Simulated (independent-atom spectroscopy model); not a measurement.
**X-ray reflectivity of Sc / SrTiO₃**

Simulated: specular X-ray reflectivity by Parratt recursion with Névot-Croce roughness and Henke factors; no beam divergence or background; θ is the grazing angle of incidence, not 2θ. Photon energy 8047.8 eV; layers from the top.

| layer | density (g/cm³) | thickness (nm) | roughness of its top (nm) |
| --- | --- | --- | --- |
| Sc | 2.88 | 10.5 | 0.47 |
| SrTiO₃ | 5.12 | substrate | 0.52 |

(θ (°), log₁₀ R): (0.100, -0.03), (0.150, -0.05), (0.200, -0.08), (0.250, -0.14), (0.300, -0.41), (0.350, -1.74), (0.400, -1.57), (0.450, -1.66), (0.500, -1.89), (0.550, -2.25), (0.600, -2.80), (0.650, -3.80), (0.700, -3.75), (0.750, -3.20), (0.800, -3.03), (0.850, -3.04), (0.900, -3.17), (0.950, -3.44), (1.000, -3.89), (1.050, -4.69), (1.100, -4.73), (1.150, -4.18), (1.200, -3.97), (1.250, -3.92), (1.300, -4.01), (1.350, -4.22), (1.400, -4.59), (1.450, -5.22), (1.500, -5.62), (1.550, -5.06), (1.600, -4.78), (1.650, -4.69), (1.700, -4.73), (1.750, -4.89), (1.800, -5.19), (1.850, -5.69), (1.900, -6.28), (1.950, -5.91), (2.000, -5.56), (2.050, -5.42), (2.100, -5.42), (2.150, -5.54), (2.200, -5.78), (2.250, -6.18), (2.300, -6.74), (2.350, -6.73), (2.400, -6.36), (2.450, -6.17), (2.500, -6.13), (2.550, -6.21)

The reflectivity stays below one half from 0.3° on. Away from its ends the grid shows 6 minima deeper than 0.02 in log₁₀ R, and log₁₀ R is -6.2 at 2.55°.
